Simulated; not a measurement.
According to PBE (plane waves, PAW), CaSi₃Pt in the tetragonal phase (I4mm; Ca on 2a, Si on 2a, Si on 4b, Pt on 2a) relaxes to a = 4.258 Å, c = 9.873 Å. Its formation energy from the elements is -0.65 eV/atom, with no fitted shifts.

Electronic character: metallic (no gap). Gap from PBE with spin–orbit coupling: none (metallic).

An equation-of-state fit gives a bulk modulus of 102 GPa. The highest mode at Γ lies at 381 cm⁻¹. Bader charges are Ca +1.37, Si -0.15 to +0.33, Pt -1.89 e.

The workflow started from a Materials Project entry (that database holds measured and hypothetical structures alike); the Crystallography Open Database copy checked does not list it. Its standing as an ambient phase is unchecked. The cell was relaxed with PBE under the symmetry of its start; of distortions, only those at the zone centre were tested. No spin polarisation was allowed. As this level gives no gap, phonon frequencies hold no LO–TO term and depend on the k-mesh and smearing (Fermi–Dirac, 0.1 eV here). The references are the lowest solids computed at this level, not always the standard phases. Scalar-relativistic: spin–orbit coupling is off unless named, which matters more the heavier the elements.

Potentials: the later of the program's two PAW sets.
